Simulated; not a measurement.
LiTaO3:
```
CELL_PARAMETERS angstrom
      3.91965     0.00000     0.00000
      0.00000     3.91965     0.00000
      0.00000     0.00000     3.99915
ATOMIC_POSITIONS crystal
  Ta 0.50000 0.50000 0.40862
  Li 0.00000 0.00000 0.15064
  O  0.50000 0.50000 0.86650
  O  0.50000 0.00000 0.34012
  O  0.00000 0.50000 0.34012
```

Relaxed with PBEsol. Special points in fractions of this cell's reciprocal vectors: Γ (0.000, 0.000, 0.000); X (0.000, 0.500, 0.000); M (0.500, 0.500, 0.000); Z (0.000, 0.000, 0.500); R (0.000, 0.500, 0.500); A (0.500, 0.500, 0.500).

### Question
List the band energies nearest the valence-band maximum at these points for the unnamed program at the PBEsol level (PAW).

### Answer
In eV from the valence-band maximum; about four levels below and three above (degenerate sets whole), none deeper than 8.9 eV; points with the same levels are listed once.

```tsv
k	below	above
Γ	-1.42 -1.26 -1.26 -0.90	2.21 3.63 3.63
X	-2.23 -1.57 -1.27 -0.98	3.72 4.91 5.20
M	-1.71 -1.71 -1.31 -0.51	5.23 5.23 6.24
Z	-2.10 -2.10 -1.69 -1.06 -1.06	2.28 5.75 5.75
R	-2.39 -2.05 -1.30 0.00	4.91 5.81 6.44
A	-4.42 -4.42 -0.50 0.00 0.00	5.74 6.48 6.48
```

Space group P4mm. The start of the workflow was typed in or built on a structure type; neither database checked (COD, Materials Project) lists it. It is not the phase usual at ambient conditions (space group No. 161). The PBEsol relaxation kept the symmetry of its start; of distortions, only those at the zone centre were tested. No spin polarisation was allowed. Spin–orbit coupling is left out wherever it is not named.

Potentials: the earlier of the program's two PAW sets. The files were generated under PBE; for other functionals the program regenerates the frozen cores, and for LDA and PBEsol the local potential too.
